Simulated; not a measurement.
A bilayer cut from bulk TiS₂ (CdI2 type), in the bulk's stacking and in-plane cell, with 15 Å of vacuum. The upper layer (atoms 4 to 6) slides over the lower.

```xyz
6
Lattice="3.3606 0.0000 0.0000 1.6803 2.9104 0.0000 0.0000 0.0000 23.3783" Properties=species:S:1:pos:R:3 pbc="T T T"
S      3.3606     1.9402     7.4668
Ti     0.0000     0.0000     8.9039
S      1.6803     0.9701    10.3313
S      3.3606     1.9402    13.0470
Ti     0.0000     0.0000    14.4744
S      1.6803     0.9701    15.9115
```

In-plane vectors a = (3.361, 0.000) Å, b = (1.680, 2.910) Å, area 9.78 Å². The shift is s times the vector a (length 3.361 Å), so s = 1 restores the start. Atoms relax along the normal only. γ = [E(shift) − E(0)] / area.

All values below come from PBE-D3(BJ) (plane waves to 420 eV, PAW, scalar-relativistic). k mesh 16×16×1 (Γ-centred), Fermi-Dirac smearing 0.05 eV. Energies are extrapolated to zero smearing. Forces were relaxed to 0.02 eV/Å only, which leaves the soft interlayer gap uncertain by some hundredths of an Å. At this level the bands of TiS2 touch or barely overlap. TiS2 is run without spin polarisation. TiS2 was relaxed with its symmetry unable to fall. The zero of γ is zero shift.

Task: Give the computed γ (mJ/m²) and gap between the layers (Å) at s = 0.083, 0.250, 0.500, 0.583, 0.750, 0.833.

Result: 
```
s      γ (mJ/m²)  gap between the layers (Å)
-----  ---------  --------------------------
0.083         13                        2.75
0.250         78                        2.93
0.500        126                        3.11
0.583        121                        3.11
0.750         78                        2.93
0.833         44                        2.82
```

(The slope of γ gives the shear force per area between the displaced halves; near zero shift its curvature is an elastic stiffness.)
